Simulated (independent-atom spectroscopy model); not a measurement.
**X-ray reflectivity of Ni / La / BN / InP**

Calculated: specular X-ray reflectivity by Parratt recursion with Névot-Croce roughness and Henke factors; no beam divergence or background; θ is the grazing angle of incidence, not 2θ. Photon energy 17479.3 eV; layers from the top.

```tsv
layer	density (g/cm³)	thickness (nm)	roughness of its top (nm)
Ni	8.15	2.97	0.31
La	5.47	22	0.11
BN	1.9	2.42	0.49
InP	4.81	substrate	0.5
```

(θ (°), log₁₀ R): (0.070, -0.02), (0.090, -0.02), (0.110, -0.04), (0.130, -0.07), (0.150, -0.27), (0.170, -0.92), (0.190, -0.69), (0.210, -1.11), (0.230, -1.32), (0.250, -1.09), (0.270, -1.39), (0.290, -1.85), (0.310, -1.51), (0.330, -1.55), (0.350, -2.05), (0.370, -2.13), (0.390, -1.86), (0.410, -2.04), (0.430, -2.61), (0.450, -2.46), (0.470, -2.27), (0.490, -2.55), (0.510, -3.17), (0.530, -2.87), (0.550, -2.77), (0.570, -3.16), (0.590, -3.81), (0.610, -3.39), (0.630, -3.40), (0.650, -3.99), (0.670, -4.41), (0.690, -3.95), (0.710, -4.15), (0.730, -4.72), (0.750, -4.30), (0.770, -4.14), (0.790, -4.22), (0.810, -4.20), (0.830, -4.11), (0.850, -4.05), (0.870, -4.00), (0.890, -4.00), (0.910, -4.07), (0.930, -4.04), (0.950, -3.95), (0.970, -3.99), (0.990, -4.14), (1.010, -4.14), (1.030, -4.05), (1.050, -4.11), (1.070, -4.31), (1.090, -4.35), (1.110, -4.26), (1.130, -4.34), (1.150, -4.59), (1.170, -4.68), (1.190, -4.59), (1.210, -4.70), (1.230, -5.03), (1.250, -5.20)

The reflectivity stays below one half from 0.17° on. Away from its ends the grid shows 14 minima deeper than 0.02 in log₁₀ R, and log₁₀ R is -5.2 at 1.25°. Above the critical angle this step would barely resolve the fastest fringes.
